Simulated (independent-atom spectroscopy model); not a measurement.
# Sm₃Si₂S₈Br: X-ray fluorescence

Material: Sm₃Si₂S₈Br, density 4.367 g/cm³ (from a DFT-relaxed cell). Calculated with the Sherman equation for a thick sample under monochromatic light: primary fluorescence only, ideal detector. Only a fixed set of main lines is modelled (Kα, Kβ; from Sc Lℓ, Lη, Lα, Lβ1-4,6,15, Lγ1-3; from Gd Mα and Mβ, which are rough), and Siegbahn partners within 80 eV are merged at their weighted mean. Lines under 1 keV or 0.3 % are left out.

Conditions: 20.216 keV photons, incidence 60°, take-off 40° from the surface.

```
energy (keV)  assignment  relative intensity  depth (μm)
       2.307     S Kα1,2                0.41        0.89
       4.993       Sm Lℓ                0.59         4.2
       5.589       Sm Lη                0.30         5.5
       5.633    Sm Lα1,2                19.6         5.6
       6.196      Sm Lβ4                 3.0         7.0
       6.206      Sm Lβ1                15.1         7.0
       6.317      Sm Lβ3                 4.6         7.3
       6.587   Sm Lβ2,15                 4.7         8.1
       7.183      Sm Lγ1                 2.0         5.4
       7.482    Sm Lγ2,3                 1.2         4.7
      11.908    Br Kα1,2               100.0          12
      13.290    Br Kβ1,3                19.3          16
      13.469      Br Kβ2                 1.5          16
```

The depth is the 1/e sampling depth of each line in this geometry.

No peak is listed for Si: its lines are not excited, lie outside the range or fall under the cut.
